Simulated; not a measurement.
The relaxed structure here is a generated cell of W: the first start was made by placing the elements on the sites of a structure type, and the end was not matched to a known phase here, so it may be hypothetical. Known forms of W include space group No. 229.

The end point of a relaxation of W. Space group Cmcm (No. 63), AFLOW prototype A_oC4_63_c (A20). These are PBEsol (plane waves to 420 eV, PAW, scalar-relativistic) values and carry that method's errors.

```xyz
2
Lattice="1.2998 -2.5857 0.0000 1.2998 2.5857 0.0000 0.0000 0.0000 4.7688" Properties=species:S:1:pos:R:3 pbc="T T T"
W      1.2998    -1.7954     1.1922
W      1.2998     1.7954     3.5766
```

| Property | Result |
|---|---|
| Volume per atom | 16.03 Å³ |
| Density | 19.05 g/cm³ |
| Band gap | no gap (metallic) |
| Density of states at the Fermi level | about 0.92 states/eV/atom (0.05 eV Fermi–Dirac broadening, 20×20×10 k-mesh) |
| Shortest distances | W–W 2.60 Å |
| k-mesh | 20×20×10 |

Band energies at high-symmetry points (eV from the Fermi level; labels of this space group; no spin-orbit coupling), from −5 eV up to 2.3 eV:

```tsv
point	energies
Γ	-2.27 -1.92 -0.77 0.06 0.49 1.14 1.54
Y	-4.26 -2.07 -1.92 -1.31 0.84
C0	-4.45 -3.80 -3.35 -2.22 -1.96 -0.83 0.59
Σ0	-4.45 -3.80 -3.35 -2.22 -1.96 -0.83 0.59
Z	-2.16 -2.16 -1.96 -1.96 0.86 0.86
A0	-3.97 -3.97 -3.00 -3.00 -1.68 -1.68 1.01 1.01
E0	-3.97 -3.97 -3.00 -3.00 -1.68 -1.68 1.01 1.01
T	-3.76 -3.76 0.61 0.61
```

No spin polarisation in the result.

The run could not lower the symmetry of its start; a shaken copy of this end point relaxes with PBEsol to Im-3m (No. 229), 0.45 eV/atom lower.
